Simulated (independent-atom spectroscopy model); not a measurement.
# X-ray reflectivity of NbN / AlN / PbS / ZnSe / Si

Model calculation of the specular X-ray reflectivity by Parratt recursion with Névot-Croce roughness and Henke factors; no beam divergence or background; θ is the grazing angle of incidence, not 2θ. Photon energy 8047.8 eV; layers from the top.

```
layer  density (g/cm³)  thickness (nm)  roughness of its top (nm)
  NbN             7.72             3.6                       0.35
  AlN             2.84            7.38                       0.24
  PbS             6.71            16.3                       0.93
 ZnSe             4.68            4.59                       0.58
   Si             2.33       substrate                       0.94
```

| θ (°) | log₁₀ R |
| --- | --- |
| 0.08 | -0.01 |
| 0.11 | -0.02 |
| 0.14 | -0.02 |
| 0.17 | -0.03 |
| 0.2 | -0.03 |
| 0.23 | -0.05 |
| 0.26 | -0.07 |
| 0.29 | -0.14 |
| 0.32 | -0.60 |
| 0.35 | -1.06 |
| 0.38 | -0.68 |
| 0.41 | -0.80 |
| 0.44 | -0.83 |
| 0.47 | -0.86 |
| 0.5 | -0.98 |
| 0.53 | -1.12 |
| 0.56 | -1.28 |
| 0.59 | -1.48 |
| 0.62 | -1.66 |
| 0.65 | -1.70 |
| 0.68 | -1.74 |
| 0.71 | -1.90 |
| 0.74 | -2.04 |
| 0.77 | -1.98 |
| 0.8 | -1.90 |
| 0.83 | -1.96 |
| 0.86 | -2.15 |
| 0.89 | -2.36 |
| 0.92 | -2.37 |
| 0.95 | -2.37 |
| 0.98 | -2.51 |
| 1.01 | -2.84 |
| 1.04 | -3.24 |
| 1.07 | -3.27 |
| 1.1 | -3.22 |
| 1.13 | -3.39 |
| 1.16 | -3.81 |
| 1.19 | -4.04 |
| 1.22 | -3.84 |
| 1.25 | -3.81 |

The reflectivity stays below one half from 0.32° on. Away from its ends the grid shows 4 minima deeper than 0.02 in log₁₀ R, and log₁₀ R is -3.8 at 1.25°.
